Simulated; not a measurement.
### Question
CdI2 in space group P6_3mc (No. 186; Cd on 2b, I on 2a, I on 2b) is relaxed with PBE (plane waves, PAW). What lattice parameters of the conventional cell result?

### Answer
a = 4.330 Å, c = 15.617 Å.

### Question
Give the free coordinates with the occupied sites.

### Answer
In one choice of origin and axes:

| atom | site | symmetry | x | y | z |
|---|---|---|---|---|---|
| Cd | 2b | 3m. | 0.6667 | 0.3333 | 0.0000 |
| I | 2a | 3m. | 0.0000 | 0.0000 | 0.1100 |
| I | 2b | 3m. | 0.6667 | 0.3333 | 0.3900 |

### Question
Is it a metal or does it have a gap at this level?

### Answer
A gap of 2.40 eV, indirect.

The workflow started from a Materials Project entry (that database holds measured and hypothetical structures alike); the Crystallography Open Database files this formula in space group No. 186, but the cells were not matched. Whether it is the stable phase at ambient conditions was not checked. Symmetry was held in the PBE relaxation; whether a distortion lowers the energy is not shown. A crystal of weakly bound layers computed without a dispersion correction: the cell and the soft elastic constants depend strongly on that. Spin–orbit coupling is left out wherever it is not named.

Potentials: the later of the program's two PAW sets.
